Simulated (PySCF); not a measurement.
Data sheet of HBeF (SMILES [BeH][F])

```json
[
 {"quantity": "dipole moment", "value": "0.73 D", "level": "PBE0/def2-TZVPD, PySCF", "conditions": "[1]"},
 {"quantity": "dipole moment", "value": "0.71 D", "level": "ωB97X/def2-TZVPD, PySCF", "conditions": "[1]"},
 {"quantity": "highest occupied level", "value": "-9.69 eV", "level": "PBE0/def2-TZVPD, PySCF", "conditions": "[1]"},
 {"quantity": "highest occupied level", "value": "-12.29 eV", "level": "ωB97X/def2-TZVPD, PySCF", "conditions": "[1]"},
 {"quantity": "mean static polarisability", "value": "17.5 bohr³", "level": "PBE0/def2-TZVPD, PySCF", "conditions": "[1]"},
 {"quantity": "mean static polarisability", "value": "17.5 bohr³", "level": "ωB97X/def2-TZVPD, PySCF", "conditions": "[1]"},
 {"quantity": "orbital gap", "value": "9.51 eV", "level": "PBE0/def2-TZVPD, PySCF", "conditions": "[1]"},
 {"quantity": "orbital gap", "value": "13.67 eV", "level": "ωB97X/def2-TZVPD, PySCF", "conditions": "[1]"}
]
```

[1] gas phase, geometry PBE0-D3(BJ)/def2-TZVPD.

Levels differ between rows, so values are not all on one footing.
